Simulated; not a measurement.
B₂CO:
```yaml
crystal:
  lattice:
    - [2.64472, 0.00000, 0.00000]
    - [0.00000, 2.64472, 0.00000]
    - [0.00000, 0.00000, 3.65108]
  atoms:
    - { symbol: B, position: [0.00000, 0.50000, 0.22936] }
    - { symbol: B, position: [0.50000, 0.00000, 0.77064] }
    - { symbol: C, position: [0.00000, 0.00000, 0.00000] }
    - { symbol: O, position: [0.50000, 0.50000, 0.50000] }
```

Tensor components refer to the Cartesian frame of this cell.

Give the proper piezoelectric stress tensor with relaxed ions from DFT-PBEsol with PAW potentials.

In C/m², rows x, y, z, Voigt columns; mesh uncertainty up to 0.01.
```
 0.00   0.00   0.00   0.00  -3.80   0.00
 0.00   0.00   0.00   3.80   0.00   0.00
-1.35   1.35   0.00   0.00   0.00   0.00
```

The elastic tensor of the same run (GPa):

```tsv
	1	2	3	4	5	6
1	711	44.2	145	0.0	0.0	0.0
2	44.2	711	145	0.0	0.0	0.0
3	145	145	564	0.0	0.0	0.0
4	0.0	0.0	0.0	188	0.0	0.0
5	0.0	0.0	0.0	0.0	188	0.0
6	0.0	0.0	0.0	0.0	0.0	247
```

Convert to strain constants d = e·S.

In pC/N:
```
  0.0    0.0    0.0    0.0  -20.3    0.0
  0.0    0.0    0.0   20.3    0.0    0.0
 -2.0    2.0    0.0    0.0    0.0    0.0
```

Space group P-4m2. The start of the workflow was typed in or built on a structure type; neither database checked (COD, Materials Project) lists it. Its standing as an ambient phase is unchecked. The cell was relaxed with PBEsol under the symmetry of its start; whether a distortion lowers the energy is not shown. Signs of piezoelectric constants follow the polarity of the cell as given.

Potentials: the earlier of the program's two PAW sets. The files were generated under PBE; for other functionals the program regenerates the frozen cores, and for LDA and PBEsol the local potential too.
